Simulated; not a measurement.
With r²SCAN (plane waves, PAW), VO2 in the rutile structure (P4_2/mnm) relaxes to a = 4.541 Å, c = 2.832 Å. V has 6 nearest neighbours from 1.91 Å (octahedral). Its formation energy from the elements is -250 kJ/mol of atoms, with no fitted shifts.

Electronic character: metallic (no gap). The magnetic state found is ferromagnetic. The net moment is 0.33 μB per atom.

The bulk modulus is 237 GPa. Bader charges are V +2.20, O -1.10 e.

This is a known high-temperature phase of the composition, computed here at zero pressure and temperature. The r²SCAN relaxation kept the symmetry of its start; whether a distortion lowers the energy is not shown. The final state is ferromagnetic, chosen from 5 collinear starts compared on coarse meshes (ties went to the first, and starts can fall back to one state), not a proven ground state. Other orbital occupations within this spin state were not tried. No Hubbard U is applied. The compound may be a true metal, but semilocal functionals without U, or a wrong spin order, can also close a gap. The references are the lowest solids computed at this level, not always the standard phases (solids in place of the gases).

Potentials: the earlier of the program's two PAW sets. The files were generated under PBE; for other functionals the program regenerates the frozen cores, and for LDA and PBEsol the local potential too.
